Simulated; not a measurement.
An unnamed-code run. Input:

Unnamed-code input:
```yaml
crystal:
  lattice:
    - [1.7742546867, 1.024366421, 5.9860014487]
    - [-1.7742546867, 1.024366421, 5.9860014487]
    - [0.0, -2.048732842, 5.9860014487]
  atoms:
    - { symbol: Co, position: [0.0, 0.0, 0.0] }
    - { symbol: Cl, position: [0.7401565494, 0.7401565494, 0.7401565494] }
    - { symbol: Cl, position: [0.2598434506, 0.2598434506, 0.2598434506] }
kpoints:
  mp_grid: { grid: [9, 9, 9] }
  band_path:
    path:
      - [[0.0, 0.0, 0.0], [0.5, 0.5, 0.5], [0.8138103684, 0.1861896316, 0.5]]  # Γ-T-H_2
      - [[0.5, -0.1861896316, 0.1861896316], [0.5, 0.0, 0.0], [0.0, 0.0, 0.0], [0.3430948158, -0.3430948158, 0.0]]  # H_0-L-Γ-S_0
      - [[0.6569051842, 0.0, 0.3430948158], [0.5, 0.0, 0.5], [0.0, 0.0, 0.0]]  # S_2-F-Γ
      - [VBM, CBM]
    npoints: 16
hamiltonian:
  xc: r2scan
  pseudopotentials: { kind: paw }
magnetization: { spin_polarized: true }
scf:
  n_extra_bands: 10
  convergence: { dr2_threshold: 0.0000000001 }
  occupations: { method: gaussian, width: 0.02 }
checkpoint: { write: static.run }
output:
  forces: true
  stress: true
  eigenvalues: true
  cutoff_correction: 700 eV
  dos:
    e_range: [-15.0, 12.0]
    de: 0.05
    nscf_kmesh: { grid: [14, 14, 14] }
    projected: { site_lists: { cell: [Cl, Co] } }
```

Output (shortened):

```
basis.fft_grid_basis auto: the FFT boxes are laid along the combinations [[1, 0, -1], [0, 1, -1], [0, 0, 1]] of the cell's own vectors, 3.549, 3.549 and 6.327 …
Pseudopotentials: kind: paw
Pseudopotential: Co, paw, valence charge 17
Pseudopotential: Cl, paw, valence charge 7
Functional definition: r2SCAN
Crystal: 3 atoms, lattice volume = 65.277 Å³
Basis set: ecut = 500 eV, 1683 PW (Γ), FFT grids on a1−a3, a2−a3, a3, exchange–correlation on 108×108×192 points (64 copies of the dense FFT grid, shifted against one another)
Bands: 26, of which v1, the nominal top of the filled ones, is band 16 counted from 1 (15 counted from 0)
Symmetry: 12 space group operations
Space group: R-3m (ITA 166), of the structure as read, at distance tolerance 4.0e-5 Å
k-points: 85 of 729
PAW frozen core: Co, regenerated for the run's functional
PAW frozen core: Cl, regenerated for the run's functional
Initial density: superposition of atomic densities (chi_scale 0.1, normalization cell, long waves kept (reshape's long-wave potential 0.26 eV rms))
Initial wavefunctions: pseudopotential atomic-orbital guess
Eigensolver: davidson
Functional: x = r2scan, c = r2scan; τ floored in thin density (d = 2e-4 eV/Å³)
SCF iter   1: F=—  HF=-7302.297006 eV  |F-HF|=—  |Δ(HF+E_count)|=         —  Δρ=1.16e-1 (↑7.85e-2 ↓1.16e-1)  dr2=2.49e1  dr2_τ=5.09e-2  dr2_m=2.94e-1  M=2.570 μB ∫|m|=2.571 μB  β_m=1.00  ethr=3.10e-3  ⟨swp⟩=6.2  Hψ=21428  notcnv=0
Mixer restart at iter 1: flushing history
all-band conjugate gradients solve this SCF's bands
preconditioner: auto → Kerker (q_TF=auto, 2.410 Å⁻¹)
spin=Collinear: Kerker preconditioning applied to the charge; magnetization (m = ρ↑ − ρ↓) channel mixes plain (no charge-response kernel on spin).
SCF iter   2: F=—  HF=-7301.405639 eV  |F-HF|=—  |Δ(HF+E_count)|=   8.91e-1  Δρ=4.65e-2 (↑4.65e-2 ↓2.60e-2)  dr2=5.97e0  dr2_τ=5.66e-2  dr2_m=1.62e-1  M=2.853 μB ∫|m|=2.887 μB  β_m=0.97  ethr=3.10e-3  ⟨swp⟩=3.0  Hψ=10793  notcnv=0  defer=569  κ⁻¹=1.0e0(r=1)
SCF iter   3: F=—  HF=-7300.917587 eV  |F-HF|=—  |Δ(HF+E_count)|=   4.88e-1  Δρ=2.25e-2 (↑1.71e-2 ↓2.25e-2)  dr2=1.45e0  dr2_τ=1.12e-2  dr2_m=2.40e-2  M=2.994 μB ∫|m|=3.064 μB  β_m=1.00  ethr=3.10e-3  ⟨swp⟩=3.0  Hψ=8276  notcnv=0  defer=593  κ⁻¹=7.2e-2(r=2)
SCF iter   4: F=—  HF=-7300.985912 eV  |F-HF|=—  |Δ(HF+E_count)|=   6.83e-2  Δρ=1.96e-2 (↑1.48e-2 ↓1.96e-2)  dr2=6.00e-1  dr2_τ=9.41e-3  dr2_m=6.82e-3  M=3.000 μB ∫|m|=3.079 μB  β_m=1.00  ethr=3.10e-3  ⟨swp⟩=2.5  Hψ=7705  notcnv=0  defer=634  κ⁻¹=9.6e-3(r=3)
SCF iter   5: F=—  HF=-7301.486207 eV  |F-HF|=—  |Δ(HF+E_count)|=   5.00e-1  Δρ=1.15e-2 (↑1.04e-2 ↓1.15e-2)  dr2=2.06e-1  dr2_τ=1.92e-3  dr2_m=3.53e-2  M=3.000 μB ∫|m|=3.059 μB  β_m=1.00  ethr=1.94e-3  ⟨swp⟩=2.1  Hψ=7611  notcnv=0  defer=644  κ⁻¹=1.6e-3(r=4)
SCF iter   6: F=—  HF=-7301.623125 eV  |F-HF|=—  |Δ(HF+E_count)|=         —  Δρ=8.47e-3 (↑4.30e-3 ↓8.47e-3)  dr2=1.26e-1  dr2_τ=5.41e-4  dr2_m=7.10e-3  M=3.000 μB ∫|m|=3.050 μB  β_m=1.00  ethr=6.66e-4  ⟨swp⟩=2.0  Hψ=7498  notcnv=0  defer=645
Mixer restart at iter 6: flushing history
SCF iter   7: F=—  HF=-7301.644990 eV  |F-HF|=—  |Δ(HF+E_count)|=   2.19e-2  Δρ=5.50e-3 (↑4.30e-3 ↓5.50e-3)  dr2=9.46e-2  dr2_τ=3.29e-4  dr2_m=3.13e-4  M=3.000 μB ∫|m|=3.049 μB  β_m=1.00  ethr=4.06e-4  ⟨swp⟩=1.7  Hψ=5197  notcnv=0  defer=648  κ⁻¹=1.0e0(r=1)
SCF iter   8: F=—  HF=-7301.661693 eV  |F-HF|=—  |Δ(HF+E_count)|=   1.67e-2  Δρ=2.55e-3 (↑2.55e-3 ↓2.23e-3)  dr2=3.19e-2  dr2_τ=9.24e-5  dr2_m=6.15e-5  M=3.000 μB ∫|m|=3.049 μB  β_m=1.00  ethr=3.05e-4  ⟨swp⟩=2.4  Hψ=6221  notcnv=0  defer=757  κ⁻¹=1.9e-1(r=2)
SCF iter  24: F=-7301.661840 eV  HF=-7301.661840 eV  |F-HF|=1.64e-11  |Δ(HF+E_count)|=  7.55e-11  Δρ=1.32e-7 (↑9.67e-8 ↓1.32e-7)  dr2=1.99e-11  dr2_τ=6.05e-13  dr2_m=2.24e-12  M=3.000 μB ∫|m|=3.050 μB  ethr=1.00e-12  ⟨swp⟩=9.5  Hψ=22263  notcnv=0
SCF 1 converged in 24 iterations: F = -7301.661840 eV  dr2 = 1.99e-11
Crystal: 3 atoms, lattice volume = 65.277 Å³
Symmetry: 4 space group operations
k-points: 205 of 729
Initial density: read from a saved state, or passed on in memory by an earlier SCF of this step, an earlier step, the calling program or the single point that …
Initial wavefunctions: those read from a saved state, or passed on in memory by an earlier step or the calling program
iter 1 solved again at ethr=1.00e-12 eV; its pass at ethr=3.23e-6 eV (dr2=2.53e-11 eV) is discarded
SCF iter   1: F=—  HF=-7301.661840 eV  |F-HF|=—  |Δ(HF+E_count)|=         —  Δρ=1.85e-7 (↑9.68e-8 ↓1.85e-7)  dr2=2.51e-11  dr2_τ=8.85e-13  dr2_m=4.73e-12  M=3.000 μB ∫|m|=3.050 μB  ethr=1.00e-12  ⟨swp⟩=1.3  Hψ=57905  notcnv=0
preconditioner: auto → none
an SCF along what the orbitals of the run's state read of its open shells (or to have them read …
Stability not checked (another_mixer)
NSCF: frozen V_eff on 32 k-points
NSCF: frozen V_eff on 32 k-points
NSCF: frozen V_eff on 32 k-points
NSCF: frozen V_eff on 32 k-points
NSCF: frozen V_eff on 18 k-points
NSCF: frozen V_eff on 19 k-points
NSCF: frozen V_eff on 19 k-points
NSCF: frozen V_eff on 19 k-points
NSCF: frozen V_eff on 12 k-points
NSCF: frozen V_eff on 14 k-points
NSCF: frozen V_eff on 5 k-points
NSCF: frozen V_eff on 14 k-points
NSCF: frozen V_eff on 6 k-points
NSCF: frozen V_eff on 132 k-points
NSCF: frozen V_eff on 288 k-points
SCF converged after 24 iterations
Magnetization: 3.0000 μB (17.0000 up, 14.0000 down)
Absolute magnetization: 3.0470 μB (∫|ρ↑−ρ↓|, with the PAW one-centre terms)
Spin contamination: 0.0062 ħ² per cell (⟨S²⟩ above its minimum at these occupations)
Per-site moments (μB) at R_I (Å): [(2.6074768322091777, 1.0052649410007595), (0.1416327370402301, 1.0052649410007597), (0.1416327370402301, 1.0052649410007595)]
Free energy (F): -7301.661840 eV
Harris-Foulkes:  -7301.661840 eV  (|F-HF|=1.64e-11)
Internal energy: -7301.661840 eV  (E = F + TS)
E sigma→0 (E₀):  -7301.661840 eV
Estimated correction to a cutoff of 700 eV: -0.004599 eV
Fermi energy:    5.094451 eV
--- Per-component energies (eV) ---
  E_band       = -535.842201
  E_kinetic    = 763.881037
  E_local      = -5603.027568  (includes V_loc(G=0)·N_el)
  E_nonlocal   = 525.224062
  E_hartree    = 2372.691480
  E_xc         = -361.409067
  E_vxc        = -491.861560  (∫ρ·V_xc dr)
  E_paw        = -2861.600893  (= ΣΔE_a)
  E_vpaw       = -503.304931  (= ΣTr[D̂ρ^β])
  E_aug_tail   = 0.000106  (compensation charges beyond the density's cutoff)
  E_vtau       = 27.863632  (kinetic-family band-sum trace: ∫τ·v_τ [+ j·A + Jᵃ·Aᵃ] dr)
  E_ewald      = -2136.852977
  E_core_change = -0.568020  (= ΣΔE_core)
  E_smearing   =  0.000000  (= −TS)
  E_closure    =  0.000000  (closes the sum)
  Σ components = -7301.661840   (vs F -7301.661840, Δ=0.00e0)
  [band-id]    e_kinetic+e_local+e_nonlocal+2·e_hartree+e_vxc+e_vpaw+e_augmentation_tail+e_vtau = -535.842262   (vs E_band -535.842201, Δ=-6.14e-5)
--- Forces (eV/Å), atoms counted from 1 ---
  atom   1  Co     0.00000000     0.00000000     0.00000000
  atom   2  Cl     0.00000000     0.00000000     0.00050687
  atom   3  Cl     0.00000000     0.00000000    -0.00050687
  max |Σ_I F_I| component: 1.08e-19 eV/Å
--- Stress (GPa, compression-positive) ---
        0.007973       0.000000       0.000000
        0.000000       0.007973       0.000000
        0.000000       0.000000       0.006970
  P = ⅓ Tr σ = 0.0076 GPa (0.076 kbar)
  The stress holds the Pulay correction. Without it, at fixed plane waves, as pw.x and ABINIT print it: P = -0.0511 GPa
  The stress includes an estimate of the error left by incomplete SCF convergence (largest component  0.0000 GPa …
--- Band table (eV; the first three rows and the last of 170) ---
  k-point 0 ↑: bands = ["-96.0184", "-58.2761", "-57.6210", "-57.6210", "-11.9189", "-10.9434", "-1.1175", "-0.3095", "-0.3095", "1.4236", "2.1056", "2.1056", "2.5676", "2.5676", "2.6982", "3.9448", "3.9448", "9.2153", "10.7418", "13.7844", "13.7844", "14.8208", "16.2735", "16.2735", "17.1304", "19.1856"]
  k-point 1 ↑: bands = ["-96.0184", "-58.2760", "-57.6213", "-57.6211", "-11.8363", "-10.9217", "-1.0019", "-0.3601", "-0.2821", "1.2828", "1.7932", "1.8914", "2.5112", "2.7050", "2.7266", "3.6540", "3.8723", "9.7250", "11.2615", "13.0687", "14.0910", "15.1799", "15.6950", "16.4361", "16.9257", "18.0253"]
  k-point 2 ↑: bands = ["-96.0184", "-58.2759", "-57.6222", "-57.6213", "-11.6121", "-10.8712", "-0.7107", "-0.4350", "-0.2153", "0.5219", "1.5306", "1.5961", "2.3133", "2.5609", "2.7282", "3.3525", "3.7885", "10.6614", "11.7756", "13.0208", "14.5432", "14.7525", "15.4318", "16.2403", "16.8894", "17.0333"]
  k-point 84 ↓: bands = ["-91.6292", "-53.6513", "-53.5711", "-53.5707", "-11.5329", "-10.7851", "0.1321", "1.0757", "1.4934", "2.2123", "2.2750", "2.4966", "3.7215", "3.7949", "6.0590", "7.0947", "7.2390", "11.3308", "11.6927", "13.6713", "14.0413", "14.5869", "16.1920", "16.4406", "17.0585", "18.4441"]
  band table: 26 of 26 bands, residual norms ≤ 1.0e-3 eV
```

Cost: about 5 core-minutes (a rough figure) on shared cores.

The workflow started from a Materials Project entry (that database holds measured and hypothetical structures alike); the Crystallography Open Database files this formula in space group No. 166, but the cells were not matched. Whether it is the stable phase at ambient conditions was not checked. The r²SCAN relaxation kept the symmetry of its start; whether a distortion lowers the energy is not shown. The run started spin-polarised, from site moments left out of the input above. The final state is ferromagnetic, the only order run, not a proven ground state. The cell computed holds one magnetic atom, so no antiferromagnetic order was within reach. Other orbital occupations within this spin state were not tried. No Hubbard U is applied. A crystal of weakly bound layers computed without a dispersion correction: the cell and the soft elastic constants depend strongly on that.

Potentials: the later of the program's two PAW sets.

The unnamed code is a plane-wave DFT program.
